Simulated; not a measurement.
# Gradients in Bi₂Te₃ at several cell volumes

Reference cell: an entry of the Crystallography Open Database (COD) whose atoms were relaxed with PBE, the cell held.

```
Bi Te
1.0
     2.19300    1.26613   10.16567
    -2.19300    1.26613   10.16567
     0.00000   -2.53226   10.16567
Bi Te
2 3
Cartesian
  0.0000 0.0000 12.1982
  0.0000 0.0000 18.2988
  0.0000 0.0000 0.0000
  0.0000 0.0000 6.3981
  0.0000 0.0000 24.0989
```

Atom numbers follow the list; atoms alike are taken as one site, whose name carries the number of the first.

The numbers come from a DFT calculation (PBE, plane waves and PAW, scalar-relativistic, 420 eV cutoff, Γ-centred 12×12×12 k-points, Fermi–Dirac smearing 0.02 eV).

The cell is scaled uniformly, and the ions relax again at each size.

```
V/V₀  Bi V_zz (η)  Te3 V_zz (η)  Te4 V_zz (η)
0.94  4.40 (0.00)  11.09 (0.00)   2.98 (0.00)
0.96            ?             ?             ?
0.98  3.42 (0.00)  10.38 (0.00)   0.96 (0.00)
1.00  2.91 (0.00)   9.92 (0.00)  -0.19 (0.00)
1.02  2.37 (0.00)   9.37 (0.00)  -1.45 (0.00)
1.04  1.82 (0.00)   8.74 (0.00)  -2.80 (0.00)
1.06  1.26 (0.00)   8.02 (0.00)  -4.26 (0.00)
```

Question: Fill in the row for V/V₀ = 0.96 (V_zz in 10²¹ V/m²).

Answer: Bi: 3.93 (0.00), Te3: 10.78 (0.00), Te4: 2.02 (0.00). Worked for Te3: a power law through the other 6 rows, |V_zz| = 9.68 × (V/V₀)^-2.66, gives 10.79 at V/V₀ = 0.96, against 10.78 from the run (+0.1 %). Logarithmic slopes d ln|V_zz|/d ln V over the series, for the sites that change steadily: Bi -10.0, Te3 -2.7. Point charges on a uniformly scaled lattice would give −1; atoms that shift within the cell as it changes, and charge that moves in the bonds, make the difference.

No dispersion correction is included, which matters between the layers of this solid.

Spin–orbit coupling is left out, which by the program's warning shifts gradients at and beside heavy atoms such as Bi by some per cent, and by up to a factor of two. With a gap of 0.3 eV on this mesh, the gradients can still move by some per cent as the k-mesh gets denser.

Time and hardware: 7 timed runs behind this (inputs of 5 atoms) took 3.2 to 5.1 min of wall time each (median 4.2 min), on one thread of Intel Xeon Platinum 8259CL (Skylake/Cascade Lake). Launch command: `dft run input.yaml --threads 1 --pin off --max-ram 3072MiB --backend cpu --events-out ev --progress --plain --runs-dir out`. The hosts were shared, so the times are rough. The program was a development build.
